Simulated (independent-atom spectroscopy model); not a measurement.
Calculated for a thin film: kinematic factor at the mean atomic weight, Rutherford cross section in the laboratory frame with L'Ecuyer screening, area = atoms × cross section. Energy loss, isotope splitting and nuclear resonances are left out, resolution is ideal, and atoms about as light as the ion give no peak. Conditions: 2 MeV ⁴He ions, scattering angle 120°.

Task: Which composition gives this spectrum?

| energy (keV) | relative intensity |
| --- | --- |
| 619 | 0.27 |
| 1776 | 60.9 |
| 1872 | 100.0 |

In this model the signal per atom, relative to the largest, is 0.00402 for the peak at 619, 0.366 for the peak at 1776, 1.00 for the peak at 1872.

A. TaBRu
B. Ta₂B₂Ru₅
C. Ta₇B₈Ru₆
D. Ta₃B₂Ru₅

Result: D. Assignments: 619 B, 1776 Ru, 1872 Ta. Intensity over signal per atom gives B 0.27/0.00402 ≈ 67, Ru 60.9/0.366 ≈ 170, Ta 100.0/1.00 ≈ 100, in the ratio 2 : 5 : 3.
